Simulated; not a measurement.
# TiO, first-principles data

TiO:
```cif
data_O4Ti4
_chemical_formula_sum 'Ti4 O4'
_space_group_name_H-M_alt 'Fm-3m'
_space_group_IT_number 225
_space_group_name_Hall '-F 4 2 3'
_cell_length_a 4.18204
_cell_length_b 4.18204
_cell_length_c 4.18204
_cell_angle_alpha 90.000
_cell_angle_beta 90.000
_cell_angle_gamma 90.000
loop_
_atom_site_label
_atom_site_type_symbol
_atom_site_symmetry_multiplicity
_atom_site_Wyckoff_symbol
_atom_site_fract_x
_atom_site_fract_y
_atom_site_fract_z
_atom_site_occupancy
Ti1 Ti 4 a 0.00000 0.00000 0.00000 1
O1 O 4 b 0.50000 0.50000 0.50000 1
```
(The calculation used a cell of 2 atoms; values per cell refer to that cell.)

Space group Fm-3m (No. 225), rock salt; conventional cell a = 4.1820 Å, b = 4.1820 Å, c = 4.1820 Å, α = 90.00°, β = 90.00°, γ = 90.00°.

Method: LDA (plane waves, PAW). Geometry: relaxed at this level of theory. Other levels are named where they apply.

Cell and energy:

```json
{
 "volume_per_atom": "9.14 Å³",
 "density": "5.80 g/cm³",
 "Formation energy from the elements (no fitted shifts)": "-2.60 eV/atom"
}
```

Electronic structure:

```json
{
 "electronic_character": "metallic (no gap)",
 "Density of states at the Fermi level": "0.56 states/eV per atom (mean over ±0.08 eV)"
}
```

Mechanics:

```json
{
 "Bulk modulus (Birch–Murnaghan fit)": "271 GPa",
 "Pressure derivative B′": "4.4",
 "Elastic constants (relaxed ions, GPa)": "C11 = 630, C12 = 92.2, C44 = 24.8",
 "mechanical_stability": "stable (all eigenvalues of C positive)"
}
```

Phonons:

```json
{
 "highest_zone_centre_frequency": "430 cm⁻¹",
 "zone_centre_stability": "no imaginary mode at Γ"
}
```

The workflow started from an entry of the Crystallography Open Database (COD), which files this formula under 2 space groups. Its standing as an ambient phase is unchecked. The cell was relaxed with LDA under the symmetry of its start. The run is not spin-polarised. Without spin polarisation and U, an open-shell compound can come out a false metal. As this level gives no gap, shear constants depend on the k-mesh and smearing (Fermi–Dirac, 0.1 eV here). As this level gives no gap, phonon frequencies hold no LO–TO term and depend on the k-mesh and smearing (Fermi–Dirac, 0.1 eV here). The references are the lowest solids computed at this level, not always the standard phases (solids in place of the gases).

Potentials: the later of the program's two PAW sets.
